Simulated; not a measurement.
In the unnamed program at the PBE level (PAW), WO$_{3}$ in the ReO3 type structure (Pm-3m) relaxes to a = 3.826 Å. W has 6 nearest neighbours from 1.91 Å (octahedral); O has 2 nearest neighbours from 1.91 Å (linear). Against the elements it lies at -2.12 eV/atom, with no fitted shifts.

The Kohn–Sham gap is 0.63 eV (indirect). The valence maximum lies on the R–M line, 3 % of the way from R and the conduction minimum at Γ. HSE06 on the same cell gives 1.65 eV. Gap from PBE with spin–orbit coupling: 0.43 eV.

An equation-of-state fit gives a bulk modulus of 233 GPa. The relaxed-ion elastic constants in GPa are C11 = 611, C12 = 44.0, C44 = 69.2. The elastic constants imply a Debye temperature near 591 K. Perturbation theory gives ε∞ = 9.17. Born charges are W +13.25, O -4.42 e. The phonon dispersion is unstable, down to 318i cm⁻¹. Without the LO–TO term the highest mode at Γ lies at 552 cm⁻¹. Bader charges are W +3.11, O -1.04 e.

A made-up cell: these elements were put on the sites of a structure type; the Crystallography Open Database copy checked does not list it. COD files the formula under space group No. 2, 14, 62, 129, 130, 191, so this cell is another polymorph or a model. Its standing as an ambient phase is unchecked. The cell was relaxed with PBE under the symmetry of its start. The run is not spin-polarised. No Hubbard U is applied. The references are the lowest solids computed at this level, not always the standard phases (solids in place of the gases). Spin–orbit coupling is left out wherever it is not named.

Potentials: the later of the program's two PAW sets.
